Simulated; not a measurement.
ZnCdS₂:
```yaml
crystal:
  lattice:
    - [3.93411, 0.00000, 0.00000]
    - [-1.96706, 3.40704, 0.00000]
    - [0.00000, 0.00000, 6.52299]
  atoms:
    - { symbol: Zn, position: [0.00000, 0.00000, 0.99925] }
    - { symbol: Cd, position: [0.33333, 0.66667, 0.50697] }
    - { symbol: S, position: [0.33333, 0.66667, 0.89173] }
    - { symbol: S, position: [0.00000, 0.00000, 0.35404] }
```

x, y and z are the axes in which the lattice vectors are written.

Task: Give the high-frequency dielectric tensor and the Born effective charge tensors of the independent atoms from DFPT, PBEsol (plane waves, PAW).

Result: 
ε∞:
```
6.10  0.00  0.00
0.00  6.10  0.00
0.00  0.00  6.36
```
Z* of atom 1 (Zn), rows: field, columns: displacement, in e:
```
2.02  0.00  0.00
0.00  2.02  0.00
0.00  0.00  2.04
```
Z* of atom 2 (Cd), rows: field, columns: displacement, in e:
```
1.97  0.00  0.00
0.00  1.97  0.00
0.00  0.00  2.19
```
Z* of atom 3 (S), rows: field, columns: displacement, in e:
```
-2.07   0.00   0.00
 0.00  -2.07   0.00
 0.00   0.00  -1.98
```
Z* of atom 4 (S), rows: field, columns: displacement, in e:
```
-1.92   0.00   0.00
 0.00  -1.92   0.00
 0.00   0.00  -2.26
```

Space group P3m1. The first step of the workflow began from a Materials Project structure, measured or hypothetical; the Crystallography Open Database copy checked does not list it. Its standing as an ambient phase is unchecked. The cell was relaxed with PBEsol under the symmetry of its start; of distortions, only those at the zone centre were tested. Spin–orbit coupling is left out wherever it is not named.

Potentials: the later of the program's two PAW sets.
